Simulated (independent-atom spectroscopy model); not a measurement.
Model calculation of the angle-resolved photoelectron peak ratio of a uniform film on a substrate, with effective attenuation lengths from TPP-2M inelastic mean free paths (nominal band gaps) corrected for elastic scattering by the single-scattering albedo, Dirac-Hartree-Slater cross sections, magic-angle geometry in the dipole approximation. Angles are from the surface normal. Film LiNbO₃ (4.6 g/cm³) on Si (2.33 g/cm³), photon energy 5414.7 eV, peaks Nb 2p3/2 (film) and Si 1s (substrate).

Attenuation lengths: 4.52 nm for the film peak in the film, 5.20 nm for the substrate peak in the film and 6.42 nm in the substrate.

Task: The model is R = R∞·[1 − exp(−d/(L_f cos θ))]/exp(−d/(L_s cos θ)), with L_f and L_s the lengths of the film and substrate peaks in the film, and R∞ = 0.7795 the ratio of the two bulk signals. How thick is the film?

```
emission angle (°)  film/substrate ratio
                 0                 0.339
                10                 0.345
                20                 0.364
                30                 0.400
                40                 0.463
                45                 0.510
                50                 0.574
                55                 0.663
```

Result: d = 1.7 nm. At normal emission 1 − exp(−d/L_f) = 0.313 and exp(−d/L_s) = 0.721, which gives R ≈ 0.339.
